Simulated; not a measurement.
A run. Input:

Input:
```yaml
crystal:
  lattice:
    - [1.6012802926, 0.924499608, 5.2121571586]
    - [-1.6012802926, 0.924499608, 5.2121571586]
    - [0.0, -1.848999216, 5.2121571586]
  atoms:
    - { symbol: Zn, position: [0.0, 0.0, 0.0] }
    - { symbol: Sn, position: [0.5, 0.5, 0.5] }
    - { symbol: N, position: [0.7534322219, 0.7534322219, 0.7534322219] }
    - { symbol: N, position: [0.2465677781, 0.2465677781, 0.2465677781] }
kpoints:
  mp_grid: { grid: [10, 10, 10] }
basis: { xc_grid: 2 }
hamiltonian:
  xc: pbe
  pseudopotentials: { paw: { folder: ./paw }, kind: paw }
scf:
  occupations: { method: gaussian, width: 0.01 }
relax:
  f_tol: 0.01
  max_steps: 60
  cell: { stress_tol: 0.03 }
output: { eigenvalues: true }
```

Output (shortened):

```
basis.fft_grid_basis auto: the FFT boxes are laid along the combinations [[1, 0, -1], [0, 1, -1], [0, 0, 1]] of the cell's own vectors, 3.203, 3.203 and 5.530 …
Pseudopotential: Zn, paw, valence charge 12
Pseudopotential: Sn, paw, valence charge 14
Pseudopotential: N, paw, valence charge 5
Functional definition: PBE
Crystal: 4 atoms, lattice volume = 46.296 Å³
Basis set: ecut = 420 eV, 923 PW (Γ), FFT grids on a1−a3, a2−a3, a3, exchange–correlation on 48×48×80 points (8 copies of the dense FFT grid, shifted against one another)
Bands: 22, of which v1, the nominal top of the filled ones, is band 18 counted from 1 (17 counted from 0)
Symmetry: 12 space group operations
Space group: R-3m (ITA 166), of the structure as read, at distance tolerance 3.6e-5 Å
k-points: 116 of 1000
SCF iter   1: F=—  HF=-10110.868832 eV  |F-HF|=—  |Δ(HF+E_count)|=         —  Δρ=8.57e-2  dr2=3.45e0  ethr=3.10e-3  ⟨swp⟩=6.1  Hψ=13047  notcnv=0
preconditioner: auto → none
SCF iter   2: F=—  HF=-10110.060688 eV  |F-HF|=—  |Δ(HF+E_count)|=   8.08e-1  Δρ=2.85e-2  dr2=3.60e-1  ethr=3.10e-3  ⟨swp⟩=2.2  Hψ=5401  notcnv=0
SCF iter   3: F=—  HF=-10110.004827 eV  |F-HF|=—  |Δ(HF+E_count)|=   5.59e-2  Δρ=2.08e-2  dr2=1.00e-1  ethr=1.00e-3  ⟨swp⟩=2.3  Hψ=5204  notcnv=0
SCF iter   4: F=—  HF=-10109.973666 eV  |F-HF|=—  |Δ(HF+E_count)|=   3.12e-2  Δρ=4.67e-3  dr2=4.79e-3  ethr=2.78e-4  ⟨swp⟩=2.0  Hψ=5167  notcnv=0
SCF iter   5: F=—  HF=-10109.973583 eV  |F-HF|=—  |Δ(HF+E_count)|=   8.27e-5  Δρ=4.46e-4  dr2=7.72e-5  ethr=1.33e-5  ⟨swp⟩=2.0  Hψ=4104  notcnv=0
SCF iter   6: F=—  HF=-10109.973574 eV  |F-HF|=—  |Δ(HF+E_count)|=   9.42e-6  Δρ=1.22e-4  dr2=2.80e-6  ethr=2.14e-7  ⟨swp⟩=2.0  Hψ=3828  notcnv=0
SCF iter   7: F=—  HF=-10109.973575 eV  |F-HF|=—  |Δ(HF+E_count)|=   1.93e-6  Δρ=2.50e-5  dr2=1.27e-7  ethr=7.79e-9  ⟨swp⟩=2.0  Hψ=4342  notcnv=0
SCF iter   8: F=-10109.973576 eV  HF=-10109.973576 eV  |F-HF|=1.20e-9  |Δ(HF+E_count)|=   2.52e-8  Δρ=6.04e-6  dr2=6.27e-9  ethr=2.78e-10  ⟨swp⟩=5.8  Hψ=10975  notcnv=0
SCF 1 converged in 8 iterations: F = -10109.973576 eV  dr2 = 6.27e-9
relax step   1: F+E_penalty+E_count = -10109.97357551 eV  Δ(F+E_penalty+E_count) = +0.000e0 eV  max|allowed force component| = 4.238e-4 eV/Å  Δτ_max = 0.0000 Å  P = +0.008 GPa  Ω = 46.296 Å³  (8 SCF iters, dr2 threshold 1.00e-7 eV, accepted)
Crystal: 4 atoms, lattice volume = 46.296 Å³
iter 1 solved again at ethr=4.06e-7 eV; its pass at ethr=3.10e-3 eV (dr2=1.46e-4 eV) is discarded
SCF iter   1: F=—  HF=-10109.973582 eV  |F-HF|=—  |Δ(HF+E_count)|=         —  Δρ=7.15e-6  dr2=1.18e-8  ethr=4.06e-7  ⟨swp⟩=3.0  Hψ=19747  notcnv=0
preconditioner: auto → none
SCF iter   2: F=—  HF=-10109.973576 eV  |F-HF|=—  |Δ(HF+E_count)|=   6.22e-6  Δρ=4.12e-6  dr2=5.26e-9  ethr=3.29e-11  ⟨swp⟩=3.4  Hψ=6665  notcnv=0
SCF iter   3: F=—  HF=-10109.973576 eV  |F-HF|=—  |Δ(HF+E_count)|=  3.64e-11  Δρ=1.99e-6  dr2=8.53e-10  ethr=1.46e-11  ⟨swp⟩=2.5  Hψ=3714  notcnv=0
SCF iter   4: F=—  HF=-10109.973576 eV  |F-HF|=—  |Δ(HF+E_count)|=  6.40e-10  Δρ=1.19e-6  dr2=3.45e-10  ethr=2.37e-12  ⟨swp⟩=2.0  Hψ=3869  notcnv=0
SCF iter   5: F=—  HF=-10109.973576 eV  |F-HF|=—  |Δ(HF+E_count)|=  1.22e-10  Δρ=3.46e-7  dr2=5.77e-11  ethr=1.00e-12  ⟨swp⟩=2.0  Hψ=3824  notcnv=0
SCF iter   6: F=-10109.973576 eV  HF=-10109.973576 eV  |F-HF|=1.82e-12  |Δ(HF+E_count)|=  1.82e-11  Δρ=9.21e-8  dr2=4.75e-12  ethr=1.00e-12  ⟨swp⟩=5.6  Hψ=12442  notcnv=0
SCF 2 converged in 6 iterations: F = -10109.973576 eV  dr2 = 4.75e-12
relax step   2: F+E_penalty+E_count = -10109.97357552 eV  Δ(F+E_penalty+E_count) = -3.005e-9 eV  max|allowed force component| = 4.236e-4 eV/Å  Δτ_max = 0.0000 Å  P = +0.008 GPa  Ω = 46.296 Å³  stress off target by 1.04e-2 GPa  SCF on the basis re-selected at …
basis re-selected at this cell: Δ(F+E_penalty+E_count) = -3.005e-9 eV, ΔP = +0.000 GPa vs the last step
the relaxation is at rest under the 12 symmetry operations that the run kept from its start: a minimum is not shown …
SCF converged after 6 iterations
Free energy (F): -10109.973576 eV
Harris-Foulkes:  -10109.973576 eV  (|F-HF|=1.82e-12)
Internal energy: -10109.973576 eV  (E = F + TS)
E sigma→0 (E₀):  -10109.973576 eV
Fermi energy:    12.600531 eV
--- Per-component energies (eV) ---
  E_band       = 84.413428
  E_kinetic    = 569.334282
  E_local      = -2721.561317  (includes V_loc(G=0)·N_el)
  E_nonlocal   = 1040.895460
  E_hartree    = 1133.706692
  E_xc         = -321.459837
  E_vxc        = -280.144481  (∫ρ·V_xc dr)
  E_paw        = -6528.300682  (= ΣΔE_a)
  E_vpaw       = -791.525598  (= ΣTr[D̂ρ^β])
  E_aug_tail   = 0.001672  (compensation charges beyond the density's cutoff)
  E_ewald      = -3282.589846
  E_smearing   =  0.000000  (= −TS)
  E_closure    =  0.000000  (closes the sum)
  Σ components = -10109.973576   (vs F -10109.973576, Δ=0.00e0)
  [band-id]    e_kinetic+e_local+e_nonlocal+2·e_hartree+e_vxc+e_vpaw+e_augmentation_tail = 84.413402   (vs E_band 84.413428, Δ=-2.62e-5)
--- Forces (eV/Å), atoms counted from 1 ---
  atom   1  Zn     0.00000000     0.00000000     0.00000000
  atom   2  Sn     0.00000000     0.00000000     0.00000000
  atom   3  N      0.00000000     0.00000000    -0.00042364
  atom   4  N      0.00000000     0.00000000     0.00042364
  max |Σ_I F_I| component: 0.0 eV/Å
--- Stress (GPa, compression-positive) ---
        0.006862       0.000000       0.000000
        0.000000       0.006862       0.000000
        0.000000       0.000000       0.010417
  P = ⅓ Tr σ = 0.0080 GPa (0.080 kbar)
--- Band table (eV; the first three rows and the last of 116) ---
  k-point 0: bands = ["-8.6559", "-8.6559", "-8.6527", "-8.4824", "-8.4824", "-3.9586", "-1.3056", "4.8262", "6.4224", "6.4224", "6.6994", "6.6994", "6.9621", "11.4451", "11.4451", "11.6207", "12.1915", "12.1915", "12.8257", "15.7507", "20.1782", "20.5265"]
  k-point 1: bands = ["-8.6757", "-8.6330", "-8.6324", "-8.5066", "-8.4863", "-3.8089", "-1.1930", "4.9737", "6.3931", "6.4415", "6.6786", "6.6903", "6.9798", "10.3880", "11.2070", "11.3499", "11.7556", "12.0403", "13.9565", "16.4735", "18.8542", "20.8513"]
  k-point 2: bands = ["-8.7363", "-8.5893", "-8.5729", "-8.5524", "-8.4941", "-3.3665", "-0.9008", "5.3123", "6.3595", "6.4620", "6.6005", "6.6972", "7.0773", "8.9842", "9.6920", "11.0725", "11.6693", "11.7193", "15.4705", "16.9238", "18.4405", "21.2545"]
  k-point 115: bands = ["-8.6557", "-8.6557", "-8.6512", "-8.4821", "-8.4821", "-3.5306", "-2.1452", "6.2008", "6.4085", "6.4085", "6.6956", "6.6956", "7.4452", "8.5586", "11.7707", "11.7707", "11.8172", "11.8172", "15.3265", "15.9812", "19.9590", "21.6074"]
--- Relaxed structure (1 steps of the walk, 1 accepted, 1 SCFs on fresh bases) ---
  F+E_penalty+E_count = -10109.97357552 eV   max|allowed force component| = 4.236e-4 eV/Å   (the final SCF, on the basis selected at the relaxed cell)
  cell:  # Å, volume = 46.2959 Å³
    - [1.601280292616755, 0.9244996079903267, 5.2121571586]
    - [-1.601280292616755, 0.9244996079903267, 5.2121571586]
    - [0.0, -1.8489992159806528, 5.2121571586]
  atoms:
    - { symbol: Zn, position: [0.0, 0.0, 0.0] }
    - { symbol: Sn, position: [0.5000000000000001, 0.5000000000000001, 0.5] }
    - { symbol: N, position: [0.7534322219000001, 0.7534322219000001, 0.7534322219] }
    - { symbol: N, position: [0.24656777810000002, 0.24656777810000002, 0.2465677781] }
```

Cost: about 27 core-seconds (a rough figure) on shared cores.

The start of the workflow was typed in or built on a structure type; neither database checked (COD, Materials Project) lists it. Whether it is the stable phase at ambient conditions was not checked. The cell was relaxed with PBE under the symmetry of its start; its stability against distortions is not shown here. Its formation energy is positive at this level, so this hypothetical layered cell, with Zn and Sn in octahedra of N, is at best metastable. The known ZnSnN₂ is derived from wurtzite, with tetrahedral metal sites. Spin–orbit coupling is left out wherever it is not named.

Potentials: the earlier of the program's two PAW sets.

The program is a plane-wave DFT code.
